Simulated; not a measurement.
Rb₃InS₃ in space group C2/m (No. 12; Pearson symbol mS28) at seven volumes, r²SCAN (plane waves, PAW), shape and atoms relaxed at each. One row is withheld.

```csv
V (Å³/atom),P (GPa),gap on the k-mesh (eV)
31.119,2.23,2.97
32.145,1.40,2.92
33.171,0.65,2.86
34.197,0.00,2.80
35.223,-0.55,2.73
36.249,-1.01,2.67
37.275,?,?
```

Problem. Fit the shown pressures and predict the withheld one.

Solution. P = (3/2)B₀(x^(7/2) − x^(5/2))[1 + (3/4)(B′ − 4)(x − 1)] with x = (V₀/V)^(2/3). Least squares on the six rows gives V₀ = 34.215 Å³/atom, B₀ = 19.7 GPa, B′ = 3.81. At V = 37.275, x = 0.9445 and P = -1.43 GPa. The run itself gave -1.36 GPa.

Problem. Do the same for the gap.

Solution. A parabola in y = ln(V/V₀) gives E_g = 2.80 + (-2.1)y + (-3)y² eV; at y = 0.0857 that is 2.60 eV. The run gave 2.62 eV.

The first step of the workflow began from a Materials Project structure, measured or hypothetical; the Crystallography Open Database copy checked does not list it. Its standing as an ambient phase is unchecked. Symmetry was held in the r²SCAN relaxation; its stability against distortions is not shown here. Spin–orbit coupling is left out wherever it is not named.

Potentials: the later of the program's two PAW sets.
